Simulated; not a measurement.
ZrO$_{2}$:
```yaml
crystal:
  lattice:
    - [0.00000, 2.54470, 2.54470]
    - [2.54470, 0.00000, 2.54470]
    - [2.54470, 2.54470, 0.00000]
  atoms:
    - { symbol: Zr, position: [0.00000, 0.00000, 0.00000] }
    - { symbol: O, position: [0.25000, 0.25000, 0.25000] }
    - { symbol: O, position: [0.75000, 0.75000, 0.75000] }
```

Relaxed with r²SCAN.

**Question.** Give charges and volumes of the independent atoms from Bader basins, r²SCAN in a plane-wave PAW code.

**Answer.** 

```csv
atom,Bader charge (e),Bader volume (Å³)
Zr1,+2.72,9.7
O2,-1.36,11.6
```

Space group Fm-3m (fluorite). This is a known high-temperature phase of the composition, computed here at zero pressure and temperature. The cell was relaxed with r²SCAN under the symmetry of its start; its stability against distortions is not shown here. The run is not spin-polarised.

Potentials: the later of the program's two PAW sets.
